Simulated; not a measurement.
Ta (bcc (W type)), relaxed and computed with several functionals (plane waves, PAW).

```
functional  a (Å)  B₀ by P(V) fit (GPa)  K_Hill (GPa)  G_Hill (GPa)  Θ_D (K)
----------  -----  --------------------  ------------  ------------  -------
PBEsol      3.281                   210           207          67.9      257
LDA           ___                   ___           ___           ___      ___
r²SCAN      3.305                   202           202          65.6      253
```

**Question.** Some entries are withheld; supply them.

**Answer.** 
- LDA, a (Å): 3.253
- LDA, B₀ by P(V) fit (GPa): 219
- LDA, K_Hill (GPa): 218
- LDA, G_Hill (GPa): 67.6
- LDA, Θ_D (K): 255

All cells were relaxed under the symmetry of their starts (and spin orders); stability against distortions was not tested throughout. Named crystals with no word on spin ran without spin polarisation. Spin–orbit coupling is left out wherever it is not named.

Potentials: the earlier of the program's two PAW sets. The files were generated under PBE; for other functionals the program regenerates the frozen cores, and for LDA and PBEsol the local potential too.

The program is a plane-wave DFT code.
